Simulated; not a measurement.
Input:

Input:
```yaml
crystal:
  lattice:
    - [2.9655589103, 0.0, 0.0]
    - [0.0, 2.9655589103, 0.0]
    - [0.0, 0.0, 3.4073725087]
  atoms:
    - { symbol: Ti, position: [0.5, 0.5, 0.5] }
    - { symbol: Rh, position: [0.0, 0.0, 0.0] }
kpoints:
  mp_grid: { grid: [10, 10, 9] }
  band_path:
    path:
      - [[0.0, 0.0, 0.0], [0.0, 0.5, 0.0], [0.5, 0.5, 0.0], [0.0, 0.0, 0.0], [0.0, 0.0, 0.5], [0.0, 0.5, 0.5], [0.5, 0.5, 0.5], [0.0, 0.0, 0.5]]  # Γ-X-M-Γ-Z-R-A-Z
      - [[0.0, 0.5, 0.0], [0.0, 0.5, 0.5]]  # X-R
      - [[0.5, 0.5, 0.0], [0.5, 0.5, 0.5]]  # M-A
    npoints: 8
basis: { xc_grid: 2 }
hamiltonian:
  xc: pbe
  pseudopotentials: { kind: paw }
magnetization: { noncollinear: true, spin_orbit: true }
scf:
  n_extra_bands: 13
  convergence: { dr2_threshold: 0.0000000001 }
  occupations: { method: gaussian, width: 0.05 }
output: { eigenvalues: true }
```

Output (shortened):

```
Pseudopotential: Ti, paw_fr, valence charge 12
Pseudopotential: Rh, paw_fr, valence charge 17
Functional definition: PBE
non-collinear run that drives no moment, with spin-orbit …
Crystal: 2 atoms, lattice volume = 29.966 Å³
Basis set: ecut = 420 eV, 575 PW (Γ), exchange–correlation on 40×40×48 points (8 copies of the dense FFT grid, shifted against one another)
Bands: 42, of which v1, the nominal top of the filled ones, is band 29 counted from 1 (28 counted from 0)
Symmetry: 16 space group operations + 16 with time reversal
k-points: 105 of 900
Projection manifold: j_resolved (fully-relativistic pseudo-atomic orbitals)
SCF iter   1: F=—  HF=-8911.442035 eV  |F-HF|=—  |Δ(HF+E_count)|=         —  Δρ=3.87e-1  dr2=7.57e1  dr2_m=0.00e0 (ungated)  ethr=3.10e-3  |M|=0.00e0 ∫|m|=0.00e0 μB  |m|>n=0.0e0 m-floor=0.0e0 τ_xc=0.0e0  β_m=0.30  ⟨swp⟩=8.0  Hψ=10642  notcnv=0  defer=42
preconditioner: auto → none
SCF iter   2: F=—  HF=-8906.748480 eV  |F-HF|=—  |Δ(HF+E_count)|=    4.69e0  Δρ=1.26e-1  dr2=6.17e0  dr2_m=0.00e0 (ungated)  ethr=3.10e-3  |M|=0.00e0 ∫|m|=0.00e0 μB  |m|>n=0.0e0 m-floor=0.0e0 τ_xc=0.0e0  β_m=0.27  ⟨swp⟩=3.2  Hψ=4826  notcnv=0  defer=560
SCF iter   3: F=—  HF=-8906.021579 eV  |F-HF|=—  |Δ(HF+E_count)|=   7.27e-1  Δρ=5.84e-2  dr2=1.17e0  dr2_m=0.00e0 (ungated)  ethr=3.10e-3  |M|=0.00e0 ∫|m|=0.00e0 μB  |m|>n=0.0e0 m-floor=0.0e0 τ_xc=0.0e0  β_m=0.45  ⟨swp⟩=2.4  Hψ=3955  notcnv=0  defer=632
SCF iter   4: F=—  HF=-8905.934698 eV  |F-HF|=—  |Δ(HF+E_count)|=   8.69e-2  Δρ=2.28e-2  dr2=1.93e-1  dr2_m=0.00e0 (ungated)  ethr=3.10e-3  |M|=0.00e0 ∫|m|=0.00e0 μB  |m|>n=0.0e0 m-floor=0.0e0 τ_xc=0.0e0  β_m=0.63  ⟨swp⟩=2.6  Hψ=3723  notcnv=0  defer=634
SCF iter   5: F=—  HF=-8905.927643 eV  |F-HF|=—  |Δ(HF+E_count)|=   7.06e-3  Δρ=1.83e-2  dr2=1.61e-1  dr2_m=0.00e0 (ungated)  ethr=6.64e-4  |M|=0.00e0 ∫|m|=0.00e0 μB  |m|>n=0.0e0 m-floor=0.0e0 τ_xc=0.0e0  β_m=0.54  ⟨swp⟩=2.6  Hψ=3537  notcnv=0  defer=640
SCF iter   6: F=—  HF=-8905.917751 eV  |F-HF|=—  |Δ(HF+E_count)|=   9.89e-3  Δρ=1.21e-2  dr2=6.83e-2  dr2_m=0.00e0 (ungated)  ethr=5.55e-4  |M|=0.00e0 ∫|m|=0.00e0 μB  |m|>n=0.0e0 m-floor=0.0e0 τ_xc=0.0e0  β_m=0.77  ⟨swp⟩=2.1  Hψ=2399  notcnv=0  defer=618
SCF iter   7: F=—  HF=-8905.911351 eV  |F-HF|=—  |Δ(HF+E_count)|=   6.40e-3  Δρ=4.95e-3  dr2=1.13e-2  dr2_m=0.00e0 (ungated)  ethr=2.36e-4  |M|=0.00e0 ∫|m|=0.00e0 μB  |m|>n=0.0e0 m-floor=0.0e0 τ_xc=0.0e0  β_m=0.88  ⟨swp⟩=2.0  Hψ=2285  notcnv=0  defer=618
SCF iter   8: F=—  HF=-8905.910082 eV  |F-HF|=—  |Δ(HF+E_count)|=   1.27e-3  Δρ=9.45e-4  dr2=3.91e-4  dr2_m=0.00e0 (ungated)  ethr=3.91e-5  |M|=0.00e0 ∫|m|=0.00e0 μB  |m|>n=0.0e0 m-floor=0.0e0 τ_xc=0.0e0  β_m=0.93  ⟨swp⟩=2.0  Hψ=2507  notcnv=0  defer=608
SCF iter  14: F=-8905.910041 eV  HF=-8905.910041 eV  |F-HF|=4.00e-11  |Δ(HF+E_count)|=  4.37e-11  Δρ=3.13e-7  dr2=4.35e-11  dr2_m=0.00e0 (ungated)  ethr=1.00e-12  |M|=0.00e0 ∫|m|=0.00e0 μB  |m|>n=0.0e0 m-floor=0.0e0 τ_xc=0.0e0  ⟨swp⟩=1.0  Hψ=4627  notcnv=0
SCF 1 converged in 14 iterations: F = -8905.910041 eV  dr2 = 4.35e-11
NSCF: frozen V_eff on 75 k-points
SCF converged after 14 iterations
Magnetization: |M| = 0.0000 μB,  M = (+0.0000, +0.0000, +0.0000) μB
Absolute magnetization: 0.0000 μB (∫|m|)
  site 0: m = (+0.0000, +0.0000, +0.0000) μB, |m| = 0.0000 μB  (R = 1.11 Å)
  site 1: m = (+0.0000, +0.0000, +0.0000) μB, |m| = 0.0000 μB  (R = 1.11 Å)
Free energy (F): -8905.910041 eV
Harris-Foulkes:  -8905.910041 eV  (|F-HF|=4.00e-11)
Internal energy: -8905.905574 eV  (E = F + TS)
E sigma→0 (E₀):  -8905.907807 eV
Entropy (-TS):   -0.004467 eV (-2.233 meV/atom)
Fermi energy:    18.403651 eV
--- Per-component energies (eV) ---
  E_band       = -261.541846
  E_kinetic    = 846.245707
  E_local      = -2479.058156  (includes V_loc(G=0)·N_el)
  E_nonlocal   = 360.342122
  E_hartree    = 926.826246
  E_xc         = -320.351596
  E_vxc        = -401.819931  (∫ρ·V_xc dr)
  E_paw        = -4635.297619  (= ΣΔE_a)
  E_vpaw       = -440.904864  (= ΣTr[D̂ρ^β])
  E_aug_tail   = 0.000974  (compensation charges beyond the density's cutoff)
  E_ewald      = -3604.613252
  E_smearing   = -0.004467  (= −TS)
  E_closure    =  0.000000  (closes the sum)
  Σ components = -8905.910041   (vs F -8905.910041, Δ=0.00e0)
  [band-id]    e_kinetic+e_local+e_nonlocal+2·e_hartree+e_vxc+e_vpaw+e_augmentation_tail = -261.541655   (vs E_band -261.541846, Δ=1.91e-4)
--- Band table (eV; the first three rows and the last of 105) ---
  k-point 0: bands = ["-60.4107", "-60.4107", "-39.0110", "-39.0110", "-30.9726", "-30.9726", "-27.0717", "-27.0717", "-27.0422", "-27.0422", "-15.5906", "-15.5906", "-14.9570", "-14.9570", "-14.8796", "-14.8796", "11.0219", "11.0219", "13.2365", "13.2365", …
  k-point 1: bands = ["-60.4105", "-60.4105", "-39.0108", "-39.0108", "-30.9729", "-30.9729", "-27.0733", "-27.0733", "-27.0417", "-27.0417", "-15.5954", "-15.5954", "-14.9642", "-14.9642", "-14.8801", "-14.8801", "11.2203", "11.2203", "13.3501", "13.3501", …
  k-point 2: bands = ["-60.4100", "-60.4100", "-39.0102", "-39.0102", "-30.9738", "-30.9738", "-27.0772", "-27.0772", "-27.0404", "-27.0404", "-15.6078", "-15.6078", "-14.9820", "-14.9820", "-14.8815", "-14.8815", "11.7822", "11.7822", "13.6574", "13.6574", …
  k-point 104: bands = ["-60.3882", "-60.3882", "-38.9415", "-38.9415", "-31.0409", "-31.0409", "-27.1801", "-27.1801", "-27.1153", "-27.1153", "-15.7687", "-15.7687", "-15.1545", "-15.1545", "-15.0704", "-15.0704", "14.0702", "14.0702", "14.5275", "14.5275", …
```

Cost: about 30 core-seconds (a rough figure) on shared cores.

Space group P4/mmm (L1₀ or tetragonal B2). The workflow started from a Materials Project entry (that database holds measured and hypothetical structures alike); the Crystallography Open Database files this formula in space group No. 123, but the cells were not matched. Its standing as an ambient phase is unchecked. The PBE relaxation kept the symmetry of its start; of distortions, only those at the zone centre were tested. No spin polarisation was allowed.

Potentials: the later of the program's two PAW sets.

The program is a plane-wave DFT code.
